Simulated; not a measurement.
**Calculated with an electronic-structure code: PbAu, settings compared**

Run with:

```bash
dft run input.yaml --threads 1 --pin off --max-ram 2560MiB --backend cpu --events-out ev --progress --plain --runs-dir out
```

Input:

```yaml
crystal:
  lattice:
    - [3.62844939, 0.05915363, -0.00694474]
    - [0.05915363, 3.9269624, 0.00057797]
    - [-0.00694474, 0.00057797, 3.84520439]
  atoms:
    - { symbol: Pb, position: [0.027146, 0.047115, 0.020544] }
    - { symbol: Au, position: [0.488062, 0.592395, 0.490627] }
kpoints:
  mp_grid: { grid: [5, 5, 5], shift: [0.5, 0.5, 0.5] }
magnetization:
  spin_polarized: false
scf:
  occupations: { method: fermi_dirac }
hamiltonian:
  pseudopotentials: { kind: paw }
  xc: r2scan
basis:
  ecutwfc: 500
output:
  forces: true
  stress: true
  eigenvalues: true
```

Origin of the cell: a known structure type with other elements, at an estimated volume, so it need not be a known compound.

The smearing width isn't typed, so it takes its default of 0.1 eV.

Output of this run (shortened):

```
Pseudopotentials: kind: paw
Pseudopotential: Pb, paw, valence charge 14, recommended cutoff 500 eV (meta_gga), Pb.paw
Pseudopotential: Au, paw, valence charge 19, recommended cutoff 500 eV (meta_gga), Au.paw
Functional definition: r2SCAN
  exchange = r2scan_x(k0 = k0, k1 = k1, a1 = a1)
  correlation = r2scan_c
Crystal: 2 atoms, lattice volume = 54.776 Å³
Basis set: ecut = 500 eV, 1379 PW (Γ), exchange–correlation on 108×120×120 points (64 copies of the dense FFT grid, shifted against one another)
Bands: 21, of which v1, the nominal top of the filled ones, is band 17 counted from 1 (16 counted from 0)
Symmetry: 1 space group operations
Space group: P1 (ITA 1), of the structure as read, at distance tolerance 3.8e-5 Å
[… 7 lines left out …]
Initial density: superposition of atomic densities (neutral atoms: chi_scale 0, normalization atom), corrected by the library's trained network
Functional: x = r2scan, c = r2scan; τ floored in thin density (d = 2e-4 eV/Å³)
SCF iter   1: F=—  HF=-25084.207844 eV  Δρ=9.75e-3  dr2=6.48e-2  dr2_τ=9.23e-3
SCF iter   2: F=—  HF=-25084.198498 eV  Δρ=3.66e-3  dr2=8.12e-3  dr2_τ=1.43e-3
SCF iter   3: F=—  HF=-25084.198118 eV  Δρ=1.26e-3  dr2=8.94e-4  dr2_τ=3.88e-5
SCF iter   4: F=—  HF=-25084.198351 eV  Δρ=4.04e-4  dr2=8.23e-5  dr2_τ=3.64e-6
SCF iter   5: F=—  HF=-25084.198410 eV  Δρ=1.12e-4  dr2=1.05e-5  dr2_τ=4.91e-7
SCF iter   6: F=—  HF=-25084.198415 eV  Δρ=3.02e-5  dr2=4.49e-7  dr2_τ=1.11e-8
SCF iter   7: F=-25084.198415 eV  HF=-25084.198415 eV  Δρ=1.05e-5  dr2=9.17e-8  dr2_τ=2.48e-9
SCF 1 converged in 7 iterations: F = -25084.198415 eV  dr2 = 9.17e-8
SCF converged after 7 iterations
Free energy (F): -25084.198415 eV
Harris-Foulkes:  -25084.198415 eV  (|F-HF|=4.44e-10)
Internal energy: -25084.155871 eV  (E = F + TS)
E sigma→0 (E₀):  -25084.177143 eV
Entropy (-TS):   -0.042544 eV (-21.272 meV/atom)
Fermi energy:    11.497252 eV
--- Per-component energies (eV) ---
  E_band       = -416.311709
  E_kinetic    = 891.651453
  E_local      = -3441.333227  (includes V_loc(G=0)·N_el)
  E_nonlocal   = 425.556753
  E_hartree    = 1422.315516
  E_xc         = -424.908509
  E_vxc        = -450.290135  (∫ρ·V_xc dr)
  E_paw        = -20164.445944  (= ΣΔE_a)
  E_vpaw       = -718.477226  (= ΣTr[D̂ρ^β])
  E_aug_tail   = 0.000765  (compensation charges beyond the density's cutoff)
  E_vtau       = 31.933417  (kinetic-family band-sum trace: ∫τ·v_τ [+ j·A + Jᵃ·Aᵃ] dr)
  E_ewald      = -3793.781856
  E_core_change = 0.789179  (= ΣΔE_core)
  E_smearing   = -0.042544  (= −TS)
  Σ components = -25084.198415   (vs F -25084.198415, Δ=0.00e0)
--- Forces (eV/Å), atoms counted from 1 ---
  atom   1  Pb     0.036886    -0.018052     0.006307
  atom   2  Au    -0.036943     0.018113    -0.006345
  max |Σ_I F_I| component: 6.17e-5 eV/Å
--- Stress (GPa, compression-positive) ---
       -4.497131       0.136452       0.106890
        0.136452      -6.722856      -0.237365
        0.106890      -0.237365      -6.178457
  P = ⅓ Tr σ = -5.7995 GPa (-57.995 kbar)
```

The same input was run again with these changes:

1. `scf.n_extra_bands` default → 8; `crystal.symmetry` default → { detect: false }
2. `scf.occupations.method` fermi_dirac → methfessel_paxton; `scf.occupations.width` default → 0.05; `scf.convergence.dr2_threshold` default → 1.0e-11
3. `basis.ecutwfc` 500 → "250 eV"
4. `magnetization` { spin_polarized: false } → { spin_polarized: true, initial_magnetization: 7 }; `scf.max_iter` default → 50; typed moments: none

| run | end | SCF iterations | P (GPa) | max force component (eV/Å) | moment (μB) | ΔE(σ→0) (meV/atom) |
| --- | --- | --- | --- | --- | --- | --- |
| base | converged | 7 | -5.80 | 0.037 | – | 0 |
| 1 | converged | 8 | -5.80 | 0.037 | – | 0.00 |
| 2 | converged | 11 | -5.73 | 0.058 | – | 2.11 |
| 3 | converged | 7 | -5.69 | 0.047 | – | 984.13 |
| 4 | converged | 21 | -5.80 | 0.037 | 0.00 | 0.00 |

Energies are compared only where functional, datasets, charge and starting cell are the same.

Not properties of the system: run 3 (too coarse or loose: `basis.ecutwfc` = "250 eV").

Caveats of the base run: no moments, though an odd count or open d shells may carry them; no spin-orbit coupling, though heavy elements are present; the k mesh is coarse if the cell is a metal.

Run 3: the cutoff lies below the datasets' advice.
Run 4: a starting moment was lost.

The base run took 17 s on 1 thread of AMD EPYC 7R43 64-Core Processor (Zen 3), on a shared host, peak memory 0.6 GiB, from the program's own first density.
